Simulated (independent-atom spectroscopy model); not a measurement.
Tb₂Si₂Re₂C: electron backscattering and penetration

Material: Tb₂Si₂Re₂C, density 10.371 g/cm³ (from a DFT-relaxed cell). Monte Carlo simulation with 6000 electron tracks, free-atom Dirac elastic cross sections and the Joy-Luo stopping power; no straggling, secondaries or channelling.

Beam tilt 0° from the normal.

| beam (keV) | backscatter coefficient | mean exit energy / beam energy | depth holding 99 % of tracks (nm) | median deposition depth (nm) | radius holding 90 % of exits (nm) |
| --- | --- | --- | --- | --- | --- |
| 7 | 0.42 | 0.75 | 190 | 54 | 94 |
| 25 | 0.44 | 0.76 | 1300 | 390 | 690 |
| 30 | 0.44 | 0.76 | 1800 | 510 | 930 |

Run: 1.9 s of CPU time on 1 thread of Intel(R) Xeon(R) Processor @ 2.60GHz (shared host), peak memory 0.87 GiB.
